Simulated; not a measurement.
**CuC₂Se₂N₂: settings compared**

Run with:

```bash
dft run input.yaml --threads 1 --pin off --max-ram 2560MiB --backend cpu --events-out ev --progress --plain --runs-dir out
```

Input:

```yaml
crystal:
  lattice:
    - [4.064107, 0.0, 0.0]
    - [1.72334, 5.383482, 0.0]
    - [0.54097, 1.146897, 6.168249]
  atoms:
    - { symbol: Cu, position: [0.0, 0.0, 0.0] }
    - { symbol: C, position: [0.22451, 0.51547, 0.78756] }
    - { symbol: C, position: [0.77549, 0.48453, 0.21244] }
    - { symbol: "N", position: [0.84415, 0.28463, 0.15861] }
    - { symbol: "N", position: [0.15585, 0.71537, 0.84139] }
    - { symbol: Se, position: [0.32667, 0.22294, 0.71543] }
    - { symbol: Se, position: [0.67333, 0.77706, 0.28457] }
kpoints:
  mp_grid: { grid: [5, 4, 3], shift: [0.0, 0.0, 0.0] }
magnetization:
  spin_polarized: false
scf:
  occupations: { method: fermi_dirac }
hamiltonian:
  pseudopotentials: { kind: paw }
  xc: pbe
basis:
  ecutwfc: 420
output:
  forces: true
  stress: true
  eigenvalues: true
  write_density: true
  write_potential: true
  elf: true
  volumetric_format: npy
```

Origin of the cell: a known structure type with other elements, at an estimated volume, so it need not be a known compound.

The smearing width isn't typed, so it takes its default of 0.1 eV.

Output of this run (shortened):

```
Pseudopotentials: kind: paw
Pseudopotential: Cu, paw, valence charge 19, recommended cutoff 420 eV (normal), Cu.paw
Pseudopotential: C, paw, valence charge 4, recommended cutoff 420 eV (normal), C.paw
Pseudopotential: N, paw, valence charge 5, recommended cutoff 420 eV (normal), N.paw
Pseudopotential: Se, paw, valence charge 16, recommended cutoff 420 eV (normal), Se.paw
Functional definition: PBE
  exchange = pbe_x(kappa = kappa, mu = beta*pi^2/3)
  correlation = pbe_c(beta = beta)
Crystal: 7 atoms, lattice volume = 134.955 Å³
Basis set: ecut = 420 eV, 2633 PW (Γ), exchange–correlation on 60×80×90 points (8 copies of the dense FFT grid, shifted against one another)
Bands: 42, of which v1, the nominal top of the filled ones, is band 35 counted from 1 (34 counted from 0)
Symmetry: 2 space group operations
[… 10 lines left out …]
Initial density: superposition of atomic densities (neutral atoms: chi_scale 0, normalization atom), corrected by the library's trained network
Functional: x = pbe(κ = 0.804, μ = 0.219515), c = pbe(β = 0.066725)
SCF iter   1: F=—  HF=-18830.239723 eV  Δρ=2.89e-3  dr2=1.09e-2
SCF iter   2: F=—  HF=-18830.246653 eV  Δρ=2.11e-3  dr2=5.23e-3  defer=31
SCF iter   3: F=—  HF=-18830.245579 eV  Δρ=6.04e-4  dr2=9.44e-4  defer=31
SCF iter   4: F=—  HF=-18830.245623 eV  Δρ=1.05e-3  dr2=1.20e-3  defer=31
SCF iter   5: F=—  HF=-18830.245527 eV  Δρ=7.63e-4  dr2=6.27e-4  defer=31
SCF iter   6: F=—  HF=-18830.245474 eV  Δρ=1.49e-4  dr2=2.88e-5  defer=31
SCF iter   7: F=—  HF=-18830.245496 eV  Δρ=5.38e-5  dr2=3.15e-6  defer=31
SCF iter   8: F=—  HF=-18830.245497 eV  Δρ=1.67e-5  dr2=2.74e-7  defer=31
SCF iter   9: F=-18830.245497 eV  HF=-18830.245497 eV  Δρ=4.75e-6  dr2=3.04e-8
SCF 1 converged in 9 iterations: F = -18830.245497 eV  dr2 = 3.04e-8
SCF converged after 9 iterations
Free energy (F): -18830.245497 eV
Harris-Foulkes:  -18830.245497 eV  (|F-HF|=2.16e-9)
Internal energy: -18830.141780 eV  (E = F + TS)
E sigma→0 (E₀):  -18830.193638 eV
Entropy (-TS):   -0.103717 eV (-14.817 meV/atom)
Fermi energy:    4.218623 eV
--- Per-component energies (eV) ---
  E_band       = -1550.780007
  E_kinetic    = 964.886709
  E_local      = -13225.537295  (includes V_loc(G=0)·N_el)
  E_nonlocal   = -647.339576
  E_hartree    = 5999.040018
  E_xc         = -505.680490
  E_vxc        = -571.671219  (∫ρ·V_xc dr)
  E_paw        = -5940.889531  (= ΣΔE_a)
  E_vpaw       = -69.200390  (= ΣTr[D̂ρ^β])
  E_aug_tail   = -0.000721  (compensation charges beyond the density's cutoff)
  E_ewald      = -5474.620894
  E_smearing   = -0.103717  (= −TS)
  Σ components = -18830.245497   (vs F -18830.245497, Δ=0.00e0)
--- Forces (eV/Å), atoms counted from 1 ---
  atom   1  Cu     0.000000     0.000000     0.000000
  atom   2  C      0.211033     3.216088     1.054903
  atom   3  C     -0.211033    -3.216088    -1.054903
  atom   4  N      0.014453     0.440031     0.143345
  atom   5  N     -0.014453    -0.440031    -0.143345
  atom   6  Se    -0.098341    -2.012621    -0.602815
  atom   7  Se     0.098341     2.012621     0.602815
  max |Σ_I F_I| component: 0.00e0 eV/Å
--- Stress (GPa, compression-positive) ---
        1.164587       0.763590      -0.207626
        0.763589       3.420767      -0.556033
       -0.207627      -0.556034       0.923135
  P = ⅓ Tr σ = 1.8362 GPa (18.362 kbar)
```

The same input was run again with these changes:

1. `scf.occupations.width` default → 0.1; `scf.occupations.method` fermi_dirac → cold
2. `basis.xc_grid` default → 1; `hamiltonian.dispersion` default → d3bjatm
3. `hamiltonian.hubbard` default → { sites: [{ species: Cu, l: d, u_eff: 3.0 }], double_counting: fll }
4. `crystal.lattice` scaled; `scf.max_iter` default → 80

| run | end | SCF iterations | P (GPa) | max force component (eV/Å) | moment (μB) | ΔE(σ→0) (meV/atom) |
| --- | --- | --- | --- | --- | --- | --- |
| base | converged | 9 | 1.84 | 3.216 | – | 0 |
| 1 | converged | 11 | 1.75 | 3.219 | – | 1.53 |
| 2 | converged | 9 | 0.27 | 3.224 | – | – |
| 3 | converged | 15 | 2.17 | 3.225 | – | – |
| 4 | converged | 15 | -1.88 | 4.580 | – | – |

Energies are compared only where functional, datasets, charge and starting cell are the same.

Not properties of the system: run 4 (a lattice typed in bohr).

Caveats of the base run: no moments, though an odd count or open d shells may carry them; the k mesh is coarse if the cell is a metal.

The base run took 11 s of wall time on 1 CPU thread(s) of a shared host, from the program's own first density.
